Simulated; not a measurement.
Question: Each is relaxed and computed with plane-wave PAW r²SCAN. Which is the only one with a gap?
A. YSi2Au2, I4/mmm (Y on 2a, Si on 4e, Au on 4d)
B. YSi2Ru2, I4/mmm (Y on 2a, Si on 4e, Ru on 4d)
C. YSi3Ir, I4mm (Y on 2a, Si on 2a, Si on 4b, Ir on 2a)
D. Y2S3, P2_1/m (Pearson symbol mP30)

Answer: D, Y2S3, P2_1/m (Pearson symbol mP30). Y2S3: gap 1.87 eV (direct); YSi2Ru2: metal; YSi2Au2: metal; YSi3Ir: metal. Standing as an ambient phase not checked: Y2S3, P2_1/m (Pearson symbol mP30); YSi2Ru2, I4/mmm (Y on 2a, Si on 4e, Ru on 4d); YSi2Au2, I4/mmm (Y on 2a, Si on 4e, Au on 4d); YSi3Ir, I4mm (Y on 2a, Si on 2a, Si on 4b, Ir on 2a). All cells were relaxed under the symmetry of their starts (and spin orders); stability against distortions was not tested throughout. Rows with no word on spin ran without spin polarisation. Scalar-relativistic: spin–orbit coupling is off unless named, which matters more the heavier the elements.

Potentials: the later of the program's two PAW sets.
